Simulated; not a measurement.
## RaAl, relaxed from a CuAu-type start to space group Pm-3m (read at 0.02 Å)

Level of theory: DFT, r²SCAN, scalar-relativistic, no spin polarisation; plane waves to 600 eV with PAW datasets, Γ-centred 8×8×8 mesh, 0.05 eV Gaussian smearing; PAW files: the program's generated set soft_2.

```yaml
crystal:
  lattice:
    - [4.27682, 0.00000, 0.00000]
    - [0.00000, 4.27682, 0.00000]
    - [0.00000, 0.00000, 4.27499]
  atoms:
    - { symbol: Ra, position: [0.00000, 0.00000, 0.00000] }
    - { symbol: Al, position: [0.50000, 0.50000, 0.50000] }
```

The cell came from substitution into a structure type; no database entry of this phase was matched, which doesn't show that none exists.

Cell and atoms are those of this level's equilibrium.

The cell has space group Pm-3m (read at 0.01 Å). In it the stress is 0.00, 0.00, 0.01, 0.00, 0.00, 0.00 GPa and the largest force component 0.000 eV/Å. Each change below starts from this cell, without further relaxation. Stress is in GPa, positive in compression, in the order xx, yy, zz, yz, xz, xy; energies are counted from the cell above and are free energies with the smearing's entropy, which match forces and stress in a metal.

Question: What happens when atom 1 (Ra) is moved by 0.02 Å along x?

Answer: The energy changes by 0.4 meV per cell, and the force on it along the shift is -0.0395 eV/Å (−F/u = 1.98 eV/Å²). Stress: 0.00, 0.01, 0.01, 0.00, 0.00, 0.00.
```
atom  Fx (eV/Å)     Fy     Fz
 Ra1     -0.040  0.000  0.000
 Al2      0.040  0.000  0.000
```

Question: What stress follows from an engineering strain of 1 % in zz, atoms carried along?

Answer: -0.14, -0.14, -0.33, 0.00, 0.00, 0.00 GPa; the energy changes by 0.8 meV per cell.
The change of the stress over the strain gives a clamped-atom stiffness of about 34 GPa for this component, a secant value that lies under the elastic constant in tension and over it in compression, by several per cent for each per cent of strain.

Question: All atoms and the cell are disturbed at random:
```
CELL_PARAMETERS angstrom
4.29548 -0.01285 0.00795
-0.01285 4.28317 -0.00157
0.00795 -0.00157 4.22573
ATOMIC_POSITIONS crystal
Ra 0.00490 0.00506 0.98763
Al 0.49510 0.49494 0.51237
```
Give the energy change, the stress and the forces.

Answer: 16.1 meV per cell; stress 0.09, 0.15, 0.40, -0.04, -0.14, 0.17 GPa.
| atom | Fx (eV/Å) | Fy | Fz |
| --- | --- | --- | --- |
| Ra1 | -0.091 | -0.090 | 0.213 |
| Al2 | 0.091 | 0.090 | -0.213 |

These numbers lack spin–orbit coupling.

Timing: 4 timed runs behind this (r2SCAN single point; inputs of 2 atoms) needed 5.3 to 25 s of wall time each, on 2 threads (processor not recorded). The program was a development build.
